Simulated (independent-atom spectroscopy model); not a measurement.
Model calculation of the angle-resolved photoelectron peak ratio of a uniform film on a substrate, with effective attenuation lengths from TPP-2M inelastic mean free paths (nominal band gaps) corrected for elastic scattering by the single-scattering albedo, Dirac-Hartree-Slater cross sections, magic-angle geometry in the dipole approximation. Angles are from the surface normal. Film Pd (10.9 g/cm³) on SrTiO₃ (5.12 g/cm³), photon energy 1486.7 eV, peaks Pd 3d5/2 (film) and O 1s (substrate).

Attenuation lengths: 1.26 nm for the film peak in the film, 1.08 nm for the substrate peak in the film and 1.58 nm in the substrate.

Q: The model is R = R∞·[1 − exp(−d/(L_f cos θ))]/exp(−d/(L_s cos θ)), with L_f and L_s the lengths of the film and substrate peaks in the film, and R∞ = 3.142 the ratio of the two bulk signals. How thick is the film?

```tsv
emission angle (°)	film/substrate ratio
0	1.55
10	1.58
20	1.67
30	1.86
40	2.19
45	2.44
50	2.79
55	3.30
```

A: d = 0.48 nm. At normal emission 1 − exp(−d/L_f) = 0.316 and exp(−d/L_s) = 0.642, which gives R ≈ 1.55.
